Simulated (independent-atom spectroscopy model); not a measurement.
**Data sheet for Sr₂MoO₄ from an independent-atom model**

Density 5.663 g/cm³ (from a DFT-relaxed cell); formula mass 335 g/mol; mass fractions Sr 52.3 %, Mo 28.6 %, O 19.1 %.

**X-ray fluorescence.** Simulated primary fluorescence of a thick homogeneous sample (Sherman equation, xraylib cascade cross sections); no secondary enhancement or detector response. Only a fixed set of main lines is modelled (Kα, Kβ; from Sc Lℓ, Lη, Lα, Lβ1-4,6,15, Lγ1-3; from Gd Mα and Mβ, which are rough), and Siegbahn partners within 80 eV are merged at their weighted mean. Lines under 1 keV or 0.3 % are left out.

Conditions: 12 keV photons, incidence 45°, take-off 45° from the surface.

| energy (keV) | assignment | relative intensity | depth (μm) |
| --- | --- | --- | --- |
| 1.582 | Sr Lℓ | 2.9 | 0.90 |
| 1.649 | Sr Lη | 1.3 | 0.99 |
| 1.806 | Sr Lα1,2 | 100.0 | 1.2 |
| 1.872 | Sr Lβ1 | 52.4 | 1.3 |
| 1.902 | Sr Lβ6 | 0.66 | 1.4 |
| 1.943 | Sr Lβ3,4 | 7.3 | 0.64 |
| 2.016 | Mo Lℓ | 1.9 | 0.55 |
| 2.120 | Mo Lη | 0.62 | 0.61 |
| 2.196 | Sr Lγ2,3 | 0.97 | 0.67 |
| 2.293 | Mo Lα1,2 | 59.4 | 0.66 |
| 2.395 | Mo Lβ1 | 23.4 | 0.74 |
| 2.458 | Mo Lβ6 | 0.46 | 0.79 |
| 2.467 | Mo Lβ3,4 | 11.6 | 0.80 |
| 2.518 | Mo Lβ2,15 | 2.5 | 0.84 |
| 2.623 | Mo Lγ1 | 0.80 | 0.73 |
| 2.831 | Mo Lγ2,3 | 1.8 | 0.79 |

The depth is the 1/e sampling depth of each line in this geometry.

**Electron-excited X-ray lines.** Line intensities are computed for a thin foil, without absorption or detector efficiency. Only a fixed set of main lines is modelled (Kα, Kβ; from Sc Lℓ, Lη, Lα, Lβ1-4,6,15, Lγ1-3; from Gd Mα and Mβ, which are rough), and Siegbahn partners within 80 eV are merged at their weighted mean. Lines under 0.5 % are left out.

Conditions: 80 keV beam, spectrum up to 10 keV.

| energy (keV) | assignment | relative intensity |
| --- | --- | --- |
| 0.525 | O Kα1,2 | 100.0 |
| 1.582 | Sr Lℓ | 3.8 |
| 1.649 | Sr Lη | 1.4 |
| 1.806 | Sr Lα1,2 | 96.3 |
| 1.872 | Sr Lβ1 | 41.3 |
| 1.902 | Sr Lβ6 | 0.56 |
| 1.943 | Sr Lβ3,4 | 5.7 |
| 2.016 | Mo Lℓ | 1.9 |
| 2.120 | Mo Lη | 0.56 |
| 2.196 | Sr Lγ2,3 | 0.72 |
| 2.293 | Mo Lα1,2 | 49.3 |
| 2.395 | Mo Lβ1 | 17.7 |
| 2.467 | Mo Lβ3,4 | 3.9 |
| 2.518 | Mo Lβ2,15 | 1.7 |
| 2.623 | Mo Lγ1 | 0.61 |
| 2.831 | Mo Lγ2,3 | 0.61 |

**Core-loss edges.** Calculated core-loss signals from Born partial cross sections, each subshell integrated from its own tabulated edge; fine structure, white lines and giant resonances are missing. Listed are K, p, d and f edges from 35 to 3200 eV; where a pair is split by more than 0.35 of the window only the lower edge is given, and overlap of windows is ignored.

Conditions: 300 keV beam, collection semi-angle 20 mrad, window 100 eV.

| edge (eV) | assignment | relative intensity | cross section (b) |
| --- | --- | --- | --- |
| 36 | Mo N2,3 | 100.0 | 122000 |
| 134 | Sr M4,5 | 87.1 | 52900 |
| 228 | Mo M4,5 | 21.7 | 26400 |
| 270 | Sr M2,3 | 9.5 | 5760 |
| 394 | Mo M2,3 | 2.8 | 3410 |
| 532 | O K | 5.3 | 1610 |
| 1940 | Sr L3 | 0.31 | 189 |
| 2520 | Mo L3 | 0.077 | 93.6 |

**Photoelectron survey.** Simulated survey. Each area is atoms × Dirac-Hartree-Slater cross section × dipole angular factor (unpolarised light) × TPP-2M mean free path, with flat transmission and tabulated elemental binding energies, so there are no chemical shifts. The TPP-2M gap parameter is set to 0, which shortens the paths if the solid is an insulator. Listed are full shells bound by more than 14 eV, with kinetic energy above 150 eV and area above 1 % of the strongest (a doublet is listed only if both partners pass the cuts on binding and kinetic energy, and then whole if its stronger partner passes 1 %); Auger lines and the 2s levels of N, O and F are left out, and shallow levels are bands in real solids.

Conditions: photon energy 1486.7 eV, 45° between source and analyser.

```csv
binding energy (eV),assignment,relative intensity
20.1,Sr 4p3/2,12.8
21.6,Sr 4p1/2,6.7
35.5,Mo 4p3/2,10.7
37.6,Mo 4p1/2,5.6
38.9,Sr 4s,6.9
63.2,Mo 4s,5.1
134.2,Sr 3d5/2,75.7
136.0,Sr 3d3/2,51.9
227.9,Mo 3d5/2,66.5
231.1,Mo 3d3/2,45.7
270.0,Sr 3p3/2,96.1
280.3,Sr 3p1/2,49.4
358.7,Sr 3s,36.9
394.0,Mo 3p3/2,60.5
411.6,Mo 3p1/2,30.6
506.3,Mo 3s,21.0
532.0,O 1s,100.0
```
